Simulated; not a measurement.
Input:

Input:
```yaml
crystal:
  lattice:
    - [3.0839467499, 0.0, 0.0]
    - [-1.541973375, 2.6707762294, 0.0]
    - [0.0, 0.0, 42.0]
  periodic: [true, true, false]
  atoms:
    - { symbol: O, position: [0.6666666667, 0.3333333333, 0.4072821682] }
    - { symbol: Mo, position: [0.3333333333, 0.6666666667, 0.4353381481] }
    - { symbol: C, position: [0.6666666667, 0.3333333333, 0.4652624469] }
    - { symbol: Zr, position: [0.0, 0.0, 0.5] }
    - { symbol: C, position: [0.3333333333, 0.6666666667, 0.5347375531] }
    - { symbol: Mo, position: [0.6666666667, 0.3333333333, 0.5646618519] }
    - { symbol: O, position: [0.3333333333, 0.6666666667, 0.5927178318] }
kpoints:
  mp_grid: { grid: [24, 24, 1] }
basis: { xc_grid: 2 }
hamiltonian:
  xc: pbe
  pseudopotentials: { kind: paw }
scf:
  occupations: { method: gaussian, width: 0.05 }
relax:
  f_tol: 0.005
  max_steps: 150
output:
  eigenvalues: true
  stress: true
  write_potential: true
  volumetric_format: []
```

Output (shortened):

```
WARN output.stress: scf.convergence.dr2_threshold = 2.5e-8 eV (the default of a walk held to its f_tol) is looser than the 7e-10 eV advised for a printed …
Pseudopotential: O, paw, valence charge 6
Pseudopotential: Mo, paw, valence charge 14
Pseudopotential: C, paw, valence charge 4
Pseudopotential: Zr, paw, valence charge 12
Functional definition: PBE
Crystal: 7 atoms, lattice volume = 345.934 Å³
Basis set: ecut = 420 eV, 6741 PW (Γ), exchange–correlation on 48×48×576 points (8 copies of the dense FFT grid, shifted against one another)
Bands: 37, of which v1, the nominal top of the filled ones, is band 30 counted from 1 (29 counted from 0)
Symmetry: 12 space group operations
Space group: P-3m1 (ITA 164), of the structure as read, at distance tolerance 7.0e-5 Å
k-points: 61 of 576
SCF 1 converged in 10 iterations: F = -15734.580081 eV  dr2 = 6.07e-10
relax step   1: F+E_penalty+E_count = -15734.58008082 eV  Δ(F+E_penalty+E_count) = +0.000e0 eV  max|allowed force component| = 2.943e-1 eV/Å  Δτ_max = 0.0000 Å  (10 SCF iters, dr2 threshold 6.25e-7 eV, accepted)
Crystal: 7 atoms, lattice volume = 345.934 Å³
SCF 2 converged in 9 iterations: F = -15734.579974 eV  dr2 = 5.03e-8
relax step   2: F+E_penalty+E_count = -15734.57997373 eV  Δ(F+E_penalty+E_count) = +1.071e-4 eV  max|allowed force component| = 2.959e-1 eV/Å  Δτ_max = 0.0779 Å  (9 SCF iters, dr2 threshold 5.41e-6 eV, rejected (line search))
Crystal: 7 atoms, lattice volume = 345.934 Å³
SCF 3 converged in 10 iterations: F = -15734.580081 eV  dr2 = 4.66e-9
relax step   3: F+E_penalty+E_count = -15734.58008082 eV  Δ(F+E_penalty+E_count) = +2.769e-9 eV  max|allowed force component| = 2.942e-1 eV/Å  Δτ_max = 0.0000 Å  (10 SCF iters, accepted)
Crystal: 7 atoms, lattice volume = 345.934 Å³
SCF 4 converged in 10 iterations: F = -15734.579969 eV  dr2 = 3.17e-8
relax step   4: F+E_penalty+E_count = -15734.57996884 eV  Δ(F+E_penalty+E_count) = +1.120e-4 eV  max|allowed force component| = 2.958e-1 eV/Å  Δτ_max = 0.0779 Å  (10 SCF iters, dr2 threshold 5.41e-6 eV, rejected (line search))
Crystal: 7 atoms, lattice volume = 345.934 Å³
SCF 5 converged in 11 iterations: F = -15734.593264 eV  dr2 = 1.72e-10
relax step   5: F+E_penalty+E_count = -15734.59326368 eV  Δ(F+E_penalty+E_count) = -1.318e-2 eV  max|allowed force component| = 4.263e-2 eV/Å  Δτ_max = 0.0376 Å  (11 SCF iters, accepted)
Crystal: 7 atoms, lattice volume = 345.934 Å³
SCF 6 converged in 9 iterations: F = -15734.593433 eV  dr2 = 5.90e-11
relax step   6: F+E_penalty+E_count = -15734.59343327 eV  Δ(F+E_penalty+E_count) = -1.696e-4 eV  max|allowed force component| = 2.032e-2 eV/Å  Δτ_max = 0.0039 Å  (9 SCF iters, dr2 threshold 1.14e-7 eV, accepted)
Crystal: 7 atoms, lattice volume = 345.934 Å³
SCF 7 converged in 6 iterations: F = -15734.593453 eV  dr2 = 7.91e-9
relax step   7: F+E_penalty+E_count = -15734.59345266 eV  Δ(F+E_penalty+E_count) = -1.939e-5 eV  max|allowed force component| = 1.702e-4 eV/Å  Δτ_max = 0.0008 Å  (6 SCF iters, accepted)
WARN: The output density's exchange-correlation potential varies sharply where the density is thin …
SCF converged after 6 iterations
Free energy (F): -15734.593453 eV
Harris-Foulkes:  -15734.593453 eV  (|F-HF|=3.95e-9)
Internal energy: -15734.593259 eV  (E = F + TS)
E sigma→0 (E₀):  -15734.593356 eV
Entropy (-TS):   -0.000194 eV (-0.028 meV/atom)
Fermi energy:    -6.493721 eV
--- Per-component energies (eV) ---
  E_band       = -1572.107608
  E_kinetic    = 1737.004310
  E_local      = -299251.625324  (includes V_loc(G=0)·N_el)
  E_nonlocal   = 508.174134
  E_hartree    = 148418.998785
  E_xc         = -772.997393
  E_vxc        = -957.289117  (∫ρ·V_xc dr)
  E_paw        = -9866.163017  (= ΣΔE_a)
  E_vpaw       = -446.361169  (= ΣTr[D̂ρ^β])
  E_aug_tail   = 0.004788  (compensation charges beyond the density's cutoff)
  E_ewald      = 143492.010458
  E_smearing   = -0.000194  (= −TS)
  E_closure    = 0.000000  (closes the sum)
  Σ components = -15734.593453   (vs F -15734.593453, Δ=0.00e0)
--- Forces (eV/Å), atoms counted from 1 ---
  atom   1  O      0.00000000     0.00000000    -0.00017015
  atom   2  Mo     0.00000000     0.00000000    -0.00016785
  atom   3  C      0.00000000     0.00000000     0.00009173
  atom   4  Zr     0.00000000     0.00000000     0.00000000
  atom   5  C      0.00000000     0.00000000    -0.00009173
  atom   6  Mo     0.00000000     0.00000000     0.00016785
  atom   7  O      0.00000000     0.00000000     0.00017015
  max |Σ_I F_I| component: 9.25e-18 eV/Å
--- 2D stress c σ (N/m, compression-positive) ---
      -11.028100       0.000000       0.000000
        0.000000     -11.028100       0.000000
        0.000000       0.000000       0.000000
  P = ½ c Tr σ = -11.0281 N/m
--- Band table (eV; the first three rows and the last of 61) ---
  k-point 0: bands = ["-68.8058", "-68.8058", "-55.6771", "-42.8884", "-42.8833", "-42.6307", "-42.6307", "-42.6307", "-42.6307", "-34.0132", "-33.2272", "-33.2272", "-25.3657", "-25.3554", "-19.0825", "-17.6840", "-13.6792", "-12.4560", "-11.6627", …
  k-point 1: bands = ["-68.8048", "-68.8048", "-55.6744", "-42.8866", "-42.8816", "-42.6399", "-42.6399", "-42.6327", "-42.6326", "-34.0086", "-33.2497", "-33.2319", "-25.3576", "-25.3478", "-19.0556", "-17.6873", "-13.6415", "-12.4465", "-11.6984", …
  k-point 2: bands = ["-68.8020", "-68.8020", "-55.6663", "-42.8813", "-42.8766", "-42.6670", "-42.6669", "-42.6385", "-42.6385", "-33.9953", "-33.3152", "-33.2456", "-25.3341", "-25.3257", "-18.9769", "-17.6976", "-13.5325", "-12.4191", "-11.7959", …
  k-point 60: bands = ["-68.7421", "-68.7421", "-55.4927", "-43.0344", "-43.0344", "-42.9516", "-42.9504", "-42.7676", "-42.7676", "-34.0720", "-34.0720", "-33.7038", "-24.9497", "-24.9497", "-17.5455", "-17.5455", "-13.1580", "-12.7305", "-12.0224", …
--- Relaxed structure (7 steps of the walk, 5 accepted, 0 SCFs on fresh bases) ---
  F+E_penalty+E_count = -15734.59345266 eV   max|allowed force component| = 1.702e-4 eV/Å
  cell:  # Å, volume = 345.9343 Å³
    - [3.0839467499393436, 2.8867385771722633e-11, 0.0]
    - [-1.5419733749946718, 2.670776229351494, 0.0]
    - [0.0, 0.0, 42.0]
  atoms:
    - { symbol: O, position: [0.6666666666666666, 0.33333333333333337, 0.40826705433627425] }
    - { symbol: Mo, position: [0.33333333333333337, 0.6666666666666667, 0.4359687843385111] }
    - { symbol: C, position: [0.6666666666666666, 0.33333333333333337, 0.46578135028270157] }
    - { symbol: Zr, position: [0.0, 0.0, 0.5] }
    - { symbol: C, position: [0.33333333333333337, 0.6666666666666667, 0.5342186497172985] }
    - { symbol: Mo, position: [0.6666666666666666, 0.33333333333333337, 0.5640312156614888] }
    - { symbol: O, position: [0.33333333333333337, 0.6666666666666667, 0.5917329456637257] }
```

Cost: around 10 core-minutes (rough) on shared cores.

This run is a variant of the relaxed cell: strain +2 % along x, +2 % along y, atoms relaxed.

The layer was typed in or built on a layer type; whether it exists free-standing was not checked. The strained cell keeps its size and symmetry.

Potentials: the later of the program's two PAW sets.

The program is a plane-wave DFT code.
